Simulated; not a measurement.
ZrSe$_{2}$:
```
CELL_PARAMETERS angstrom
      3.79746     0.00000     0.00000
     -1.89873     3.28870     0.00000
      0.00000     0.00000     6.26187
ATOMIC_POSITIONS crystal
  Zr 0.00000 0.00000 0.00000
  Se 0.33333 0.66667 0.24976
  Se 0.66667 0.33333 0.75024
```

Relaxed with r²SCAN+D4. Independent-particle spectrum: no excitons, no local fields, no scissors shift; 0.1 eV broadening; ε₁ of the summed bands alone.

Tabulate the dielectric function from plane-wave PAW r²SCAN+D4.



| E (eV) | ε₁ xx | ε₂ xx | ε₁ zz | ε₂ zz |
|---|---|---|---|---|
| 0.0 | 12.61 | 0.00 | 8.57 | 0.00 |
| 0.5 | 13.06 | 0.00 | 8.77 | 0.00 |
| 1.0 | 14.92 | 0.00 | 9.56 | 0.00 |
| 1.5 | 22.65 | 4.84 | 13.51 | 1.17 |
| 2.0 | 19.49 | 19.86 | 8.65 | 7.40 |
| 2.5 | -4.64 | 14.25 | 5.40 | 5.08 |
| 3.0 | 0.49 | 4.64 | 5.47 | 3.24 |
| 3.5 | 4.92 | 2.97 | 6.65 | 2.96 |
| 4.0 | 7.53 | 6.41 | 7.91 | 3.06 |
| 4.5 | 6.79 | 8.40 | 9.71 | 6.34 |
| 5.0 | 3.22 | 10.24 | 6.88 | 9.27 |
| 5.5 | 0.87 | 10.48 | 3.07 | 8.55 |
| 6.0 | -2.32 | 8.60 | 1.38 | 9.91 |
| 6.5 | -2.32 | 5.83 | 0.34 | 7.02 |
| 7.0 | -1.30 | 3.83 | 0.50 | 5.11 |
| 7.5 | -1.00 | 2.83 | 1.33 | 5.11 |
| 8.0 | -0.20 | 2.79 | 0.29 | 6.06 |
| 8.5 | 0.82 | 2.90 | -0.30 | 5.02 |
| 9.0 | 0.35 | 3.92 | -1.27 | 6.53 |
| 9.5 | 0.30 | 3.72 | -1.13 | 3.48 |
| 10.0 | -1.05 | 3.72 | -1.89 | 3.43 |
| 10.5 | -0.92 | 2.75 | -0.73 | 2.01 |
| 11.0 | -0.65 | 2.10 | -0.43 | 2.23 |
| 11.5 | -0.08 | 2.25 | -0.55 | 2.32 |
| 12.0 | -0.19 | 2.57 | 0.28 | 2.59 |

From ε at 1.7 eV (xx: 21.96 + 9.77i), find n, k, the normal reflectivity and the absorption coefficient.

n = 4.80, k = 1.018, R = 45 %, α = 2kE/ħc = 180000 cm⁻¹.

With all bands, ε∞ without local fields is 12.7 (xx = yy), 8.61 (zz). DFPT, with local fields, gives 12.4 (xx = yy), 6.07 (zz).

Space group P-3m1 (CdI2 type). Symmetry was held in the r²SCAN+D4 relaxation; phonons on a q-mesh show no instability. No spin polarisation was allowed. Spin–orbit coupling is left out wherever it is not named.

Potentials: the later of the program's two PAW sets.
